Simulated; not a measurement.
Input:

KCr3O8:
```
KCr3O8
1.0
    4.27512     2.71951     0.00000
   -4.27512     2.71951     0.00000
   -0.68078     0.00000     7.61900
K Cr O
1 3 8
Direct
  0.00000   0.00000   0.00000
  0.00000   0.00000   0.50000
  0.37355   0.62645   0.70421
  0.62645   0.37355   0.29579
  0.22450   0.77550   0.55437
  0.77550   0.22450   0.44563
  0.68274   0.31726   0.10265
  0.31726   0.68274   0.89735
  0.77001   0.73331   0.31919
  0.22999   0.26669   0.68081
  0.73331   0.77001   0.68081
  0.26669   0.22999   0.31919
```
The run is spin-polarised; directions of the spins, atom by atom: 0 ↓ 0 0 0 0 0 0 0 0 0 0.

This is the r²SCAN-relaxed structure.

Problem. All from DFT-r²SCAN with PAW potentials, unless another level is named. Give the smallest direct gap on the standard path.

Solution. 1.41 eV.

Problem. Predict the hole effective mass.

Solution. 1.1, 13, 23 mₑ (principal values).

Problem. What about the electron effective mass?

Solution. 0.77, 1.2, 4.3 mₑ (principal values).

Problem. Predict the conduction-band minimum.

Solution. at Γ.

Space group C2/m. The workflow started from a Materials Project entry (that database holds measured and hypothetical structures alike); the Crystallography Open Database files this formula in space group No. 12, but the cells were not matched. Its standing as an ambient phase is unchecked. The r²SCAN relaxation kept the symmetry of its start; whether a distortion lowers the energy is not shown. Spin order of the final state: ferromagnetic, the only order open to this cell with its one strongly magnetic Cr; antiferromagnetic orders in larger cells were not tried, so it is not a proven ground state. Other orbital occupations within this spin state were not tried. No Hubbard U is applied.

Potentials: the earlier of the program's two PAW sets. The files were generated under PBE; for other functionals the program regenerates the frozen cores, and for LDA and PBEsol the local potential too.
